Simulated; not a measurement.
Relaxed-ion elastic tensor of Ni (fcc (Cu type), space group No. 225) in GPa (Voigt order), the unnamed program at the PBEsol level (PAW); density 9.44 g/cm³, 10.33 Å³ per atom.

```
306  199  199  0.0  0.0  0.0
199  306  199  0.0  0.0  0.0
199  199  306  0.0  0.0  0.0
0.0  0.0  0.0  144  0.0  0.0
0.0  0.0  0.0  0.0  144  0.0
0.0  0.0  0.0  0.0  0.0  144
```

Task: Is the crystal mechanically stable?

Result: Yes: the smallest eigenvalue of C is 107 GPa.

Task: Work out the Voigt, Reuss and Hill averages.

Result: K_V = 235, K_R = 235, K_H = 235; G_V = 108, G_R = 85.7, G_H = 96.6 GPa.

Task: Give Young's modulus, Poisson's ratio, Pugh's ratio and the universal anisotropy index.

Result: E = 9KG/(3K + G) = 255 GPa; ν = 0.32; K/G = 2.43 (ductile by the Pugh limit of 1.75); A_U = 5G_V/G_R + K_V/K_R − 6 = 1.28.

Task: Estimate the sound speeds and the Debye temperature.

Result: v_l = √((K + 4G/3)/ρ) = 6210 m/s, v_t = √(G/ρ) = 3200 m/s, mean 3580 m/s; Θ = (h/k)(3n/4πV)^(1/3) v_m = 490 K.

Task: Give the Zener ratio and Young's modulus along [100], [110] and [111].

Result: A = 2C44/(C11 − C12) = 2.69; 1/E = S11 − 2(S11 − S12 − S44/2)Γ with Γ = 0, 1/4, 1/3 gives 149, 265, 358 GPa.

Task: Solve the Christoffel equation for the three sound speeds along [100], [110], [111].

Result: Eigenvalues of C_ijkl n_j n_l equal ρv². In km/s, slowest first: [100] 3.90, 3.90, 5.69; [110] 2.38, 3.90, 6.48; [111] 2.97, 2.97, 6.72.

Space group Fm-3m (fcc (Cu type)). The cell was relaxed with PBEsol under the symmetry of its start. The workflow began spin-polarised and lost its moments. Textbook magnetic order: ferromagnetic. As this level gives no gap, shear constants depend on the k-mesh and smearing (Fermi–Dirac, 0.1 eV here). On the denser mesh and wider smearing of the elastic run this cell carries a stress of 0.6 GPa.

Potentials: the earlier of the program's two PAW sets. The files were generated under PBE; for other functionals the program regenerates the frozen cores, and for LDA and PBEsol the local potential too.
